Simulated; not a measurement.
GaAgSe2 (chalcopyrite, I-42d), LDA in a plane-wave PAW code. The conduction-band minimum lies at Γ, with 1 equivalent valley. Second derivatives d²E/dk² of the lowest band at one valley (eV·Å²), along Cartesian directions:

```csv
direction,d²E/dk²
[100],171.3
[010],171.3
[001],340.2
[110],171.3
[101],256.0
[011],256.0
```

Problem. Find the principal effective masses, the density-of-states mass and the conductivity mass.

Solution. Off-diagonal terms follow from H_xy = H[110] − (H_xx + H_yy)/2, and m*/mₑ = 7.620 eV·Å² over each eigenvalue: 0.022, 0.044, 0.044. One valley's DOS mass (m₁m₂m₃)^(1/3) = 0.035, conductivity mass 3/(Σ 1/mᵢ) = 0.033 mₑ.

Problem. What effective density of states Nc follows at 300 K for parabolic valleys?

Solution. Nc = 2.509e19 × 1 × (0.035)^(3/2) ≈ 1.6e17 cm⁻³.

The LDA relaxation kept the symmetry of its start. No spin polarisation was allowed. Scalar-relativistic: spin–orbit coupling is off unless named, which matters more the heavier the elements.

Potentials: the later of the program's two PAW sets.

Edges and masses are those of Kohn–Sham bands, whose gap is no quasiparticle gap.
